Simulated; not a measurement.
AlRu (CsCl type, Pm-3m) at seven volumes, the unnamed program at the PBEsol level (PAW), scaled uniformly. One row is withheld.

| V (Å³/atom) | P (GPa) |
|---|---|
| 11.995 | 25.41 |
| 12.390 | 15.54 |
| 12.786 | 7.15 |
| 13.181 | 0.00 |
| 13.576 | ? |
| 13.972 | -11.25 |
| 14.367 | -15.64 |

Task: Fit the shown pressures and predict the withheld one.

Result: P = (3/2)B₀(x^(7/2) − x^(5/2))[1 + (3/4)(B′ − 4)(x − 1)] with x = (V₀/V)^(2/3). Least squares on the six rows gives V₀ = 13.182 Å³/atom, B₀ = 219 GPa, B′ = 4.36. At V = 13.576, x = 0.9806 and P = -6.05 GPa. The run itself gave -6.08 GPa.

Symmetry was held in the PBEsol relaxation; of distortions, only those at the zone centre were tested. The run is not spin-polarised.

Potentials: the earlier of the program's two PAW sets. The files were generated under PBE; for other functionals the program regenerates the frozen cores, and for LDA and PBEsol the local potential too.
